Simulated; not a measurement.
Relaxed-ion elastic tensor of TeMo (CsCl type, Pm-3m) in GPa (Voigt order), the unnamed program at the PBEsol level (PAW); density 10.38 g/cm³, 17.89 Å³ per atom.

```
 341  90.4  90.4   0.0   0.0   0.0
90.4   341  90.4   0.0   0.0   0.0
90.4  90.4   341   0.0   0.0   0.0
 0.0   0.0   0.0   106   0.0   0.0
 0.0   0.0   0.0   0.0   106   0.0
 0.0   0.0   0.0   0.0   0.0   106
```

Question: Is the crystal mechanically stable?

Answer: Yes: the smallest eigenvalue of C is 106 GPa.

Question: Work out the Voigt, Reuss and Hill averages.

Answer: K_V = 174, K_R = 174, K_H = 174; G_V = 114, G_R = 113, G_H = 113 GPa.

Question: Give Young's modulus, Poisson's ratio, Pugh's ratio and the universal anisotropy index.

Answer: E = 9KG/(3K + G) = 279 GPa; ν = 0.23; K/G = 1.53 (brittle by the Pugh limit of 1.75); A_U = 5G_V/G_R + K_V/K_R − 6 = 0.03.

Question: Estimate the sound speeds and the Debye temperature.

Answer: v_l = √((K + 4G/3)/ρ) = 5600 m/s, v_t = √(G/ρ) = 3300 m/s, mean 3660 m/s; Θ = (h/k)(3n/4πV)^(1/3) v_m = 417 K.

Question: Give the Zener ratio and Young's modulus along [100], [110] and [111].

Answer: A = 2C44/(C11 − C12) = 0.85; 1/E = S11 − 2(S11 − S12 − S44/2)Γ with Γ = 0, 1/4, 1/3 gives 303, 273, 264 GPa.

The start of the workflow was typed in or built on a structure type; neither database checked (COD, Materials Project) lists it. Whether it is the stable phase at ambient conditions was not checked. The cell was relaxed with PBEsol under the symmetry of its start; of distortions, only those at the zone centre were tested. The run is not spin-polarised. Its formation energy is positive at this level, so the cell may be metastable or incomplete. As this level gives no gap, shear constants depend on the k-mesh and smearing (Fermi–Dirac, 0.1 eV here). Spin–orbit coupling is left out wherever it is not named.

Potentials: the earlier of the program's two PAW sets. The files were generated under PBE; for other functionals the program regenerates the frozen cores, and for LDA and PBEsol the local potential too.
